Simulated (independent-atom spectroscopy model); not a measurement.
Ion backscattering of Ta₄Pd₉Rh₃

Material: Ta₄Pd₉Rh₃, density 13.351 g/cm³ (from a DFT-relaxed cell). Simulated ion backscattering from a thin film (Rutherford cross sections with L'Ecuyer screening, mean atomic weights, no energy loss or resonances); ideal resolution, and atoms about as light as the ion give no peak.

Input settings:

```yaml
task: "rbs"
elements: ["Ta", "Pd", "Rh"]
counts: [4, 9, 3]
density: 13.351   # g/cm^3
ion: "He"
ion_energy: 2.3   # MeV
scattering_angle: 150   # deg
```

Conditions: 2.3 MeV ⁴He ions, scattering angle 150°.

```
energy (keV)  assignment  relative intensity  kinematic factor  cross section (b/sr)
        1989          Rh                28.6            0.8648                  2.26
        1999          Pd                89.7            0.8690                  2.36
        2118          Ta               100.0            0.9207                  5.91
```
